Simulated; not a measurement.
This cell of TlCl (CsCl type) is off equilibrium:

```
TlCl
1.0
    3.90006     0.00000     0.00000
    0.00000     3.90006     0.00000
    0.00000     0.00000     3.90006
Tl Cl
1 1
Cartesian
  0.00000   0.00000   0.01619
  1.95003   1.95003   1.85670
```

Computed with PBE (plane waves to 420 eV, PAW, scalar-relativistic). k mesh 9×9×9 (Γ-centred), Fermi-Dirac smearing 0.05 eV. Compression counts positive. Spin-orbit coupling is left out, though Tl is heavy. TlCl was relaxed with its symmetry unable to fall.

Q: Predict the force on every atom, in eV/Å.

A: 
```tsv
atom	Fx	Fy	Fz
Tl1	0.000	0.000	-0.006
Cl2	0.000	0.000	0.006
```

(A displaced cell: forces are minus the slopes of the energy, force constants its curvatures, and phonons follow from these.)
